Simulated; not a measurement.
TiO2 in space group P2_1/c (No. 14; Ti on 4e, O on 4e, O on 4e) is relaxed with DFT-PBE with PAW potentials. What lattice parameters of the conventional cell result?

a = 4.855 Å, b = 4.905 Å, c = 5.105 Å, β = 100.3°.

Give the free coordinates with the occupied sites.

In one choice of origin and axes:

```csv
atom,site,symmetry,x,y,z
Ti,4e,1,0.2756,0.0582,0.2175
O,4e,1,0.5499,0.2587,0.0443
O,4e,1,0.0607,0.3186,0.3567
```

Is it a metal or does it have a gap at this level?

A gap of 2.36 eV, indirect.

The first step of the workflow began from a Materials Project structure, measured or hypothetical; the Crystallography Open Database files this formula in space group No. 14, but the cells were not matched. It is not the phase usual at ambient conditions (space group No. 61, 136, 141). The PBE relaxation kept the symmetry of its start; its stability against distortions is not shown here. The run is not spin-polarised.

Potentials: the later of the program's two PAW sets.
